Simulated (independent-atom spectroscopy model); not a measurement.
## La₂MnVO₆: photoelectron survey

Material: La₂MnVO₆, density 6.188 g/cm³ (from a DFT-relaxed cell). Simulated survey. Each area is atoms × Dirac-Hartree-Slater cross section × dipole angular factor (unpolarised light) × TPP-2M mean free path, with flat transmission and tabulated elemental binding energies, so there are no chemical shifts. The TPP-2M gap parameter is set to 0, which shortens the paths if the solid is an insulator. At this photon energy non-dipole terms are ignored and TPP-2M is extrapolated. Listed are full shells bound by more than 14 eV, with kinetic energy above 150 eV and area above 1 % of the strongest (a doublet is listed only if both partners pass the cuts on binding and kinetic energy, and then whole if its stronger partner passes 1 %); Auger lines and the 2s levels of N, O and F are left out, and shallow levels are bands in real solids.

Input settings:

```yaml
task: "xps"
elements: ["La", "Mn", "V", "O"]
counts: [2, 1, 1, 6]
density: 6.188   # g/cm^3
photon_energy: 2984.3   # eV
source_analyser_angle: 45   # deg
valence_electrons: 66
tpp_gap_parameter: 0.0   # eV
```

Conditions: photon energy 2984.3 eV, 45° between source and analyser.

Peaks as binding energy (eV) (assignment, relative intensity): 16.8 (La 5p3/2, 3.8), 19.3 (La 5p1/2, 2.1), 34.3 (La 5s, 2.1), 37.2 (V 3p, 2.4), 47.2 (Mn 3p, 3.6), 66.3 (V 3s, 1.9), 82.3 (Mn 3s, 2.5), 102.5 (La 4d5/2, 20.4), 105.3 (La 4d3/2, 14.4), 196.0 (La 4p3/2, 23.4), 205.8 (La 4p1/2, 12.4), 274.7 (La 4s, 10.3), 512.1 (V 2p3/2, 11.9), 519.8 (V 2p1/2, 6.2), 532.0 (O 1s, 32.7), 626.7 (V 2s, 11.5), 638.7 (Mn 2p3/2, 16.9), 649.9 (Mn 2p1/2, 8.8), 769.1 (Mn 2s, 13.7), 836.0 (La 3d5/2, 100.0), 853.0 (La 3d3/2, 69.9), 1128.0 (La 3p3/2, 81.3), 1209.0 (La 3p1/2, 40.7), 1362.0 (La 3s, 26.9).
